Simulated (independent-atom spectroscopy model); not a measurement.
**Rb₃Mo₂Cl₉: microprobe k-ratios**

Material: Rb₃Mo₂Cl₉, density 3.271 g/cm³ (from a DFT-relaxed cell). k-ratios are calculated against notional pure-element standards by Monte Carlo with 8000 tracks; absorption is included, secondary fluorescence is not, and H to Be give no line.

Input settings:

```yaml
task: "epma"
elements: ["Rb", "Mo", "Cl"]
counts: [3, 2, 9]
density: 3.271   # g/cm^3
beam_energy: 20.0   # keV
take_off_angle: 52.5   # deg
```

Beam 20 keV at normal incidence, take-off angle 52.5°.

```
 line  mass share (%)  k-ratio  k / mass fraction  escaping fraction  mean depth (nm)
Rb Lα            33.4    0.307               0.92               0.72              890
Mo Lα            25.0    0.198               0.79               0.67              860
Cl Kα            41.6    0.329               0.79               0.68              850
```

Run: 0.91 s of CPU time on 1 thread of Intel(R) Xeon(R) Processor @ 2.60GHz (shared host), peak memory 0.87 GiB. The time includes the standards where they had not yet been cached.
